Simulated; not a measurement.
The relaxed structure here is a generated cell of SnS: the first start was made by placing the elements on the sites of a structure type, and the end was not matched to a known phase here, so it may be hypothetical. Known forms of SnS include space group No. 62.

The end point of a relaxation of SnS. Space group P3m1 (No. 156). Computed with PBEsol (plane waves to 420 eV, PAW, scalar-relativistic).

```cif
data_SSn
_chemical_formula_sum 'Sn1 S1'
_space_group_name_H-M_alt 'P 1'
_space_group_IT_number 1
_cell_length_a 3.75263
_cell_length_b 3.75263
_cell_length_c 4.18828
_cell_angle_alpha 90.000
_cell_angle_beta 90.000
_cell_angle_gamma 120.000
loop_
_space_group_symop_operation_xyz
  'x, y, z'
loop_
_atom_site_label
_atom_site_type_symbol
_atom_site_fract_x
_atom_site_fract_y
_atom_site_fract_z
_atom_site_occupancy
Sn1 Sn 0.66667 0.33333 0.91859 1
S1 S 0.33333 0.66667 0.55906 1
```

| Quantity | Value |
|---|---|
| Volume per atom | 25.54 Å³ |
| Band gap | no gap (metallic) |
| Density of states at the Fermi level | about 0.087 states/eV/atom (0.05 eV Fermi–Dirac broadening, 14×14×11 k-mesh) |
| Shortest distances | S–Sn 2.64 Å |
| k-mesh | 14×14×11 |

Band energies at high-symmetry points (eV from the Fermi level; labels of this space group; no spin-orbit coupling), from −5 eV up to 2.9 eV:

| point | energies |
|---|---|
| Γ | -3.36 -2.11 -2.11 2.57 |
| M | -3.26 -3.20 -1.61 0.73 2.42 |
| K | -2.76 -0.41 1.45 2.26 |
| A | -1.88 -1.88 0.30 1.24 |
| L | -3.39 -2.79 1.60 2.77 |
| H | -4.61 -4.45 -3.39 -0.40 |

No spin polarisation in the result.

It was reached from a disturbed copy of a P-6m2 (No. 187) cell (AFLOW prototype AB_hP2_187_d_a (B_h, as in WC)), against which it lies -0.04 eV/atom.
